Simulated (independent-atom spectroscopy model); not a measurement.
## X-ray reflectivity of TiO₂ / W / GaAs

Model calculation of the specular X-ray reflectivity by Parratt recursion with Névot-Croce roughness and Henke factors; no beam divergence or background; θ is the grazing angle of incidence, not 2θ. Photon energy 6930.3 eV; layers from the top.

| layer | density (g/cm³) | thickness (nm) | roughness of its top (nm) |
| --- | --- | --- | --- |
| TiO₂ | 4.02 | 17.4 | 0.84 |
| W | 18.2 | 8.26 | 0.71 |
| GaAs | 5.32 | substrate | 0.52 |

(θ (°), log₁₀ R): (0.090, -0.02), (0.130, -0.02), (0.170, -0.03), (0.210, -0.05), (0.250, -0.06), (0.290, -0.09), (0.330, -0.15), (0.370, -0.34), (0.410, -0.66), (0.450, -0.32), (0.490, -0.26), (0.530, -0.34), (0.570, -0.49), (0.610, -0.55), (0.650, -0.57), (0.690, -0.69), (0.730, -0.98), (0.770, -1.46), (0.810, -1.96), (0.850, -2.37), (0.890, -2.89), (0.930, -2.39), (0.970, -2.04), (1.010, -1.97), (1.050, -2.08), (1.090, -2.21), (1.130, -2.21), (1.170, -2.21), (1.210, -2.33), (1.250, -2.64), (1.290, -3.17), (1.330, -3.87), (1.370, -4.16), (1.410, -4.75), (1.450, -4.13), (1.490, -3.45), (1.530, -3.18), (1.570, -3.13), (1.610, -3.21), (1.650, -3.32), (1.690, -3.36), (1.730, -3.38), (1.770, -3.48), (1.810, -3.72), (1.850, -4.12), (1.890, -4.57), (1.930, -4.76), (1.970, -4.90), (2.010, -5.00), (2.050, -4.68)

The reflectivity stays below one half from 0.53° on. Away from its ends the grid shows 4 minima deeper than 0.02 in log₁₀ R, and log₁₀ R is -4.7 at 2.05°.
